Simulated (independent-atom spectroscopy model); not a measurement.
Calculated for a thin film: kinematic factor at the mean atomic weight, Rutherford cross section in the laboratory frame with L'Ecuyer screening, area = atoms × cross section. Energy loss, isotope splitting and nuclear resonances are left out, resolution is ideal, and atoms about as light as the ion give no peak. Conditions: 2 MeV ⁷Li ions, scattering angle 160°.

**Question.** Which composition gives this spectrum?

| energy (keV) | relative intensity |
| --- | --- |
| 1644 | 83.1 |
| 1751 | 100.0 |

In this model the signal per atom, relative to the largest, is 0.499 for the peak at 1644, 1.00 for the peak at 1751.

A. La₅Tl₃
B. LaTl₃
C. La₃Tl
D. LaTl

**Answer.** A. Assignments: 1644 La, 1751 Tl. Intensity over signal per atom gives La 83.1/0.499 ≈ 170, Tl 100.0/1.00 ≈ 100, in the ratio 5 : 3.
